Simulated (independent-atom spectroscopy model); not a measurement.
# Microprobe k-ratios of CaMgAsO₄F

Material: CaMgAsO₄F, density 3.626 g/cm³ (from a DFT-relaxed cell). Simulated microprobe data: single-scattering Monte Carlo (8000 tracks, Dirac elastic cross sections, Joy-Luo stopping), k-ratios against notional pure-element standards, absorption on the way out, no fluorescence or Coster-Kronig feeding. H to Be give no line. Absorption of lines under 1 keV comes from tables that are poor there, so their k-ratios are uncertain by tens of per cent; lines near an edge of the matrix are ill-defined too.

Beam 10 keV at normal incidence, take-off angle 40°.

| line | mass share (%) | k-ratio | k / mass fraction | escaping fraction | mean depth (nm) |
| --- | --- | --- | --- | --- | --- |
| Ca Kα | 18.0 | 0.176 | 0.98 | 0.97 | 200 |
| Mg Kα | 10.9 | 0.0960 | 0.88 | 0.77 | 250 |
| As Lα | 33.7 | 0.260 | 0.77 | 0.78 | 250 |
| O Kα | 28.8 | 0.158 | 0.55 | 0.39 | 270 |
| F Kα | 8.5 | 0.0423 | 0.49 | 0.40 | 270 |

Run: 0.49 s of CPU time on 1 thread of Intel(R) Xeon(R) Processor @ 2.60GHz (shared host), peak memory 0.87 GiB. The time includes the standards where they had not yet been cached.
